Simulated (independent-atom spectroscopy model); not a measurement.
EuSi₂Ni: electron backscattering and penetration

Material: EuSi₂Ni, density 6.415 g/cm³ (from a DFT-relaxed cell). Monte Carlo simulation with 6000 electron tracks, free-atom Dirac elastic cross sections and the Joy-Luo stopping power; no straggling, secondaries or channelling.

Beam tilt 0° from the normal.

```tsv
beam (keV)	backscatter coefficient	mean exit energy / beam energy	depth holding 99 % of tracks (nm)	median deposition depth (nm)	radius holding 90 % of exits (nm)
10	0.36	0.71	470	140	250
20	0.35	0.71	1400	430	780
25	0.35	0.72	2100	630	1100
```

Run: 2.0 s of CPU time on 1 thread of Intel(R) Xeon(R) Processor @ 2.60GHz (shared host), peak memory 0.87 GiB.
